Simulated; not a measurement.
TaNO (P2_1/c), relaxed with PBE (plane waves, PAW): a = 5.004 Å, b = 5.062 Å, c = 5.222 Å, α = γ = 90.00°, β = 99.72°.

* **gap (eV)**: 1.96
* **ΔH_f (eV/atom)**: -1.89

Task: The same phase is relaxed and computed with r²SCAN in the same code. What are the cell and these values now?

Result: a = 4.971 Å, b = 5.035 Å, c = 5.186 Å, α = 90.00°, β = 99.64°, γ = 90.00°.

* **gap (eV)**: 2.34
* **ΔH_f (eV/atom)**: -2.16

Standing as an ambient phase not checked: TaNO, P2_1/c (Ta on 4e, N on 4e, O on 4e). All cells were relaxed under the symmetry of their starts (and spin orders); stability against distortions was not tested throughout. Rows with no word on spin ran without spin polarisation. Scalar-relativistic: spin–orbit coupling is off unless named, which matters more the heavier the elements.

Potentials: the later of the program's two PAW sets.

The program is a plane-wave DFT code.

Formation energies count from the lowest solids of the elements computed at the same level, not from gases.
